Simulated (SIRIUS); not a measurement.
A self-consistent single point of Pt (Fm-3m, 1 atom in the cell; from Materials Project mp-126, changed as shown).

```yaml
crystal:
  lattice:
    - [0.00000, 1.98134, 1.98134]
    - [1.98134, 0.00000, 1.98134]
    - [1.98134, 1.98134, 0.00000]
  atoms:
    - { symbol: Pt, position: [0.00000, 0.00000, 0.00000] }
```

All values come from this method and carry its errors: LDA (PW92), GBRV LDA ultrasoft pseudopotentials (plane waves; SIRIUS).

SIRIUS settings:

- parameters.ngridk = 12 12 12
- parameters.xc_functionals = [XC_LDA_X, XC_LDA_C_PW]
- parameters.gk_cutoff = 6.325 1/bohr
- parameters.pw_cutoff = 14.143 1/bohr
- parameters.smearing = cold
- parameters.smearing_width = 0.00183747 Ha
- potentials = GBRV LDA ultrasoft pseudopotentials
- parameters.electronic_structure_method = pseudopotential
- parameters.num_bands = 12
- parameters.num_mag_dims = 0
- parameters.num_dft_iter = 100
- parameters.energy_tol = 1e-07 Ha
- parameters.density_tol = 1e-06
- mixer.type = anderson
- mixer.beta = 0.7
- mixer.use_hartree = true

Results:

```
Quantity                                                 Result
------------------------------------------------  -------------
Number of valence electrons                                  16
Number of bands                                              12
Number of k-points after the program's reduction             72
Number of plane waves (most at a k-point)                   464
Number of SCF iterations                                      9
FFT grid                                           27 × 27 × 27
Free energy E − TS                                -2868.4005 eV
Fermi level (on the code's own zero)                   21.31 eV
Pressure                                             -15.46 GPa
```

Stress (GPa, positive for compression):
```
-15.46    0.00    0.00
  0.00  -15.46    0.00
  0.00    0.00  -15.46
```

For comparison: a first run was changed to give this one (volume scaled by 1.04), and from it to this one the free energy goes up by 35.9 meV/atom and the pressure goes from -5.44 to -15.46 GPa.

The structure comes from a collection of computed structures, made at another level of theory; the collection holds predicted forms beside known ones. Its lattice was then scaled.

Cost on one core: about 12 core-seconds (a rough figure).
